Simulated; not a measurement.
Monolayer Au (flat honeycomb-type, P6/mmm in the vacuum cell, 2 atoms) under equal strain ε along x and y, atoms relaxed, r²SCAN+D4 (plane waves, PAW). Strained cells keep size and symmetry, so buckling is not allowed; words on stability below refer to the unstrained layer.

```tsv
ε (%)	tension xx (N/m)
-4	?
-2	-1.94
0	0.00
2	1.38
4	2.36
```

**Question.** Fit the shown tensions and predict the withheld one.

**Answer.** A parabola gives σ = -0.02 + 83.4ε + (-600)ε² N/m, whose slope estimates C11 + C12. At ε = -0.04 that is -4.32 N/m. The run itself gave -4.54 N/m.

The layer was typed in or built on a layer type; whether it exists free-standing was not checked. It is flat by the symmetry kept. Symmetry was held in the r²SCAN+D4 relaxation; its stability against distortions is not shown here. The pairwise dispersion correction was not fitted to metals. Scalar-relativistic: spin–orbit coupling is off unless named, which matters more the heavier the elements.

Potentials: the later of the program's two PAW sets.
